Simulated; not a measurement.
Each is relaxed and computed with PBEsol in a plane-wave PAW code. Which is the only metal?
A) BaTiO3, P4mm (Ti on 1b, Ba on 1a, O on 1b, O on 2c)
B) BaGe3Pt, I4mm (Ba on 2a, Pt on 2a, Ge on 2a, Ge on 4b)
C) SiGe, wurtzite
D) BaZrS3, Pnma (Ba on 4c, Zr on 4a, S on 4c, S on 8d)

B, BaGe3Pt, I4mm (Ba on 2a, Pt on 2a, Ge on 2a, Ge on 4b). BaGe3Pt: metal; SiGe: gap 0.35 eV (indirect); BaTiO3: gap 1.85 eV (indirect); BaZrS3: gap 0.92 eV (direct). Standing as an ambient phase not checked: BaGe3Pt, I4mm (Ba on 2a, Pt on 2a, Ge on 2a, Ge on 4b); SiGe, wurtzite. All cells were relaxed under the symmetry of their starts (and spin orders); stability against distortions was not tested throughout. Rows with no word on spin ran without spin polarisation. Scalar-relativistic: spin–orbit coupling is off unless named, which matters more the heavier the elements.

Potentials: the later of the program's two PAW sets.
